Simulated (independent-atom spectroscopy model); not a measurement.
# X-ray reflectivity of C / Ni / Cr / SiC / SiO₂

Calculated: specular X-ray reflectivity by Parratt recursion with Névot-Croce roughness and Henke factors; no beam divergence or background; θ is the grazing angle of incidence, not 2θ. Photon energy 8047.8 eV; layers from the top.

| layer | density (g/cm³) | thickness (nm) | roughness of its top (nm) |
| --- | --- | --- | --- |
| C | 1.95 | 9.96 | 0.16 |
| Ni | 8.02 | 6.66 | 0.32 |
| Cr | 7.15 | 5.41 | 0.98 |
| SiC | 2.98 | 21.5 | 0.71 |
| SiO₂ | 2.2 | substrate | 0.65 |

(θ (°), log₁₀ R): (0.070, 0.00), (0.090, 0.00), (0.110, 0.00), (0.130, 0.00), (0.150, 0.00), (0.170, 0.00), (0.190, 0.00), (0.210, -0.01), (0.230, -0.01), (0.250, -0.01), (0.270, -0.03), (0.290, -0.05), (0.310, -0.09), (0.330, -0.13), (0.350, -0.19), (0.370, -0.27), (0.390, -0.36), (0.410, -0.46), (0.430, -0.57), (0.450, -0.71), (0.470, -0.95), (0.490, -1.33), (0.510, -1.81), (0.530, -2.04), (0.550, -2.01), (0.570, -1.99), (0.590, -1.98), (0.610, -1.94), (0.630, -1.93), (0.650, -1.99), (0.670, -2.10), (0.690, -2.26), (0.710, -2.42), (0.730, -2.56), (0.750, -2.64), (0.770, -2.67), (0.790, -2.73), (0.810, -2.90), (0.830, -3.16), (0.850, -3.18)

The reflectivity stays below one half from 0.39° on. Away from its ends the grid shows 1 minimum deeper than 0.02 in log₁₀ R, and log₁₀ R is -3.2 at 0.85°.
